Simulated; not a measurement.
Question: Each is relaxed and computed with DFT-r²SCAN with PAW potentials. Which is the only metal?
A) SiO2, P4_2/nmc (Si on 2a, O on 4d)
B) SiC, wurtzite
C) Cu2SiSe3, Cc (Pearson symbol mS24)
D) MnCoSi, Pnma (Mn on 4c, Co on 4c, Si on 4c)

Answer: D, MnCoSi, Pnma (Mn on 4c, Co on 4c, Si on 4c). MnCoSi: metal; SiO2: gap 5.93 eV (indirect); SiC: gap 2.65 eV (indirect); Cu2SiSe3: gap 0.68 eV (direct). Spin orders computed, not proven ground states: MnCoSi, Pnma (Mn on 4c, Co on 4c, Si on 4c) ferromagnetic. Constructed cells (a structure type filled with these elements, in neither database checked): SiO2, P4_2/nmc (Si on 2a, O on 4d). Not the usual ambient phase: SiO2, P4_2/nmc (Si on 2a, O on 4d). Standing as an ambient phase not checked: MnCoSi, Pnma (Mn on 4c, Co on 4c, Si on 4c); Cu2SiSe3, Cc (Pearson symbol mS24). Perhaps ordered models of mixed-site phases: Cu2SiSe3, Cc (Pearson symbol mS24). All cells were relaxed under the symmetry of their starts (and spin orders); stability against distortions was not tested throughout. Rows with no word on spin ran without spin polarisation. Spin–orbit coupling is left out wherever it is not named.

Potentials: the later of the program's two PAW sets.
